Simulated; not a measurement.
An input:

Input:
```yaml
crystal:
  lattice:
    - [0.0, 2.7392008889, 2.7392008889]
    - [2.7392008889, 0.0, 2.7392008889]
    - [2.7392008889, 2.7392008889, 0.0]
  atoms:
    - { symbol: Al, position: [0.0, 0.0, 0.0] }
    - { symbol: P, position: [0.25, 0.25, 0.25] }
kpoints:
  mp_grid: { grid: [8, 8, 8] }
hamiltonian:
  xc: r2scan
  pseudopotentials: { paw: { folder: ./paw }, kind: paw }
scf:
  occupations: { method: fixed }
output:
  optics: { e_range: [0.0, 15.0], de: 0.05, sigma: 0.1, bands: { spectra_wanted_up_to: 12 eV } }
```

How many symmetry operations and irreducible k-points will the run report?

24 operations, 29 of 512 k-points.

With a cutoff of 500 eV, how many plane waves at Γ?

1037.

It took about 6 core-seconds (a rough figure) on shared server cores.

Space group F-43m (zinc blende). Symmetry was held in the r²SCAN relaxation; phonons on a q-mesh show no instability.

Potentials: the earlier of the program's two PAW sets.

The program is a plane-wave DFT code.
